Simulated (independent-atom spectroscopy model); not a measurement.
## EuClF: microprobe k-ratios

Material: EuClF, density 5.892 g/cm³ (from a DFT-relaxed cell). Simulated microprobe data: single-scattering Monte Carlo (8000 tracks, Dirac elastic cross sections, Joy-Luo stopping), k-ratios against notional pure-element standards, absorption on the way out, no fluorescence or Coster-Kronig feeding. H to Be give no line. Absorption of lines under 1 keV comes from tables that are poor there, so their k-ratios are uncertain by tens of per cent; lines near an edge of the matrix are ill-defined too.

Beam 15 keV at normal incidence, take-off angle 40°.

| line | mass share (%) | k-ratio | k / mass fraction | escaping fraction | mean depth (nm) |
| --- | --- | --- | --- | --- | --- |
| Eu Lα | 73.6 | 0.667 | 0.91 | 0.96 | 230 |
| Cl Kα | 17.2 | 0.152 | 0.88 | 0.72 | 290 |
| F Kα | 9.2 | 0.0567 | 0.62 | 0.37 | 320 |

Run: 0.70 s of CPU time on 1 thread of Intel(R) Xeon(R) Processor @ 2.60GHz (shared host), peak memory 0.87 GiB. The time includes the standards where they had not yet been cached.
